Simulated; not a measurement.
Space group Fd-3m, origin choice 1 (No. 227); a = 5.904 Å, b = 5.904 Å, c = 5.904 Å, α = 90.00°, β = 90.00°, γ = 90.00°

```csv
atom,site,symmetry,x,y,z
Nb,8a,-43m,0.0000,0.0000,0.0000
```

Problem. List the spots of the zero-order Laue zone for the beam along [1 -1 0].

Solution. one of each Friedel pair, out to 0.96 1/Å (kinematic intensities, thin crystal, no double diffraction; above 0.5 % of the strongest):

```json
[
 {"hkl": "111", "g (1/Å)": "0.293", "d (Å)": "3.409", "I (%)": "100"},
 {"hkl": "1 1 -1", "g (1/Å)": "0.293", "d (Å)": "3.409", "I (%)": "100"},
 {"hkl": "220", "g (1/Å)": "0.479", "d (Å)": "2.087", "I (%)": "91"},
 {"hkl": "113", "g (1/Å)": "0.562", "d (Å)": "1.780", "I (%)": "33"},
 {"hkl": "1 1 -3", "g (1/Å)": "0.562", "d (Å)": "1.780", "I (%)": "33"},
 {"hkl": "004", "g (1/Å)": "0.678", "d (Å)": "1.476", "I (%)": "44"},
 {"hkl": "331", "g (1/Å)": "0.738", "d (Å)": "1.354", "I (%)": "18"},
 {"hkl": "3 3 -1", "g (1/Å)": "0.738", "d (Å)": "1.354", "I (%)": "18"},
 {"hkl": "224", "g (1/Å)": "0.830", "d (Å)": "1.205", "I (%)": "27"},
 {"hkl": "2 2 -4", "g (1/Å)": "0.830", "d (Å)": "1.205", "I (%)": "27"},
 {"hkl": "333", "g (1/Å)": "0.880", "d (Å)": "1.136", "I (%)": "12"},
 {"hkl": "3 3 -3", "g (1/Å)": "0.880", "d (Å)": "1.136", "I (%)": "12"},
 {"hkl": "115", "g (1/Å)": "0.880", "d (Å)": "1.136", "I (%)": "12"},
 {"hkl": "1 1 -5", "g (1/Å)": "0.880", "d (Å)": "1.136", "I (%)": "12"},
 {"hkl": "440", "g (1/Å)": "0.958", "d (Å)": "1.044", "I (%)": "19"}
]
```

Cell and atoms are relaxed ones (PBE, not spin-polarised, no dispersion term). This is a model phase: the elements were set into a structure type, and it need not exist. (spglib and pymatgen; tolerance 0.01 Å.)
